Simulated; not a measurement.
Phonons of ZrSiS (space group P4/nmm) at Γ, X = (0.5, 0.0, 0.0), M = (0.5, 0.5, 0.0), Z = (0.0, 0.0, 0.5).

ZrSiS (space group P4/nmm)

```yaml
crystal:
  lattice:
    - [3.49800, 0.00000, 0.00000]
    - [0.00000, 3.49800, 0.00000]
    - [0.00000, 0.00000, 7.97281]
  atoms:
    - { symbol: Zr, position: [0.00000, 0.50000, 0.72860] }
    - { symbol: Zr, position: [0.50000, 0.00000, 0.27140] }
    - { symbol: Si, position: [0.00000, 0.00000, 0.00000] }
    - { symbol: Si, position: [0.50000, 0.50000, 0.00000] }
    - { symbol: S, position: [0.50000, 0.00000, 0.62028] }
    - { symbol: S, position: [0.00000, 0.50000, 0.37972] }
```

All values below come from LDA (plane waves to 420 eV, PAW, scalar-relativistic). DFPT wavenumbers on a 14×14×6 k mesh, in cm⁻¹ and rounded to 5; i marks imaginary ones, q is in fractions of the reciprocal vectors of the cell shown, and the three acoustic modes at Γ are left out. ZrSiS is run without spin polarisation. ZrSiS was relaxed with its symmetry unable to fall.

```json
[
 {"q": "Γ", "wavenumbers (cm⁻¹)": "135 (×2), 200 (×2), 210, 285, 295 (×2), 295, 305, 330 (×2), 350, 365 (×2)"},
 {"q": "X = (0.5, 0.0, 0.0)", "wavenumbers (cm⁻¹)": "175 (×2), 185 (×2), 210 (×2), 250 (×2), 285 (×2), 315 (×2), 320 (×2), 345 (×2), 365 (×2)"},
 {"q": "M = (0.5, 0.5, 0.0)", "wavenumbers (cm⁻¹)": "165 (×2), 195 (×2), 195 (×2), 205 (×2), 275 (×2), 295 (×2), 320 (×2), 355 (×2), 415 (×2)"},
 {"q": "Z = (0.0, 0.0, 0.5)", "wavenumbers (cm⁻¹)": "75 (×2), 100 (×2), 120, 155, 210 (×2), 285 (×2), 290, 300, 305, 335 (×2), 355, 365 (×2)"}
]
```

The structure shows no imaginary mode at these points (lowest 75 cm⁻¹ at Z = (0.0, 0.0, 0.5)); other wave vectors were not tested.

Highest mode: 415 cm⁻¹ at M = (0.5, 0.5, 0.0).
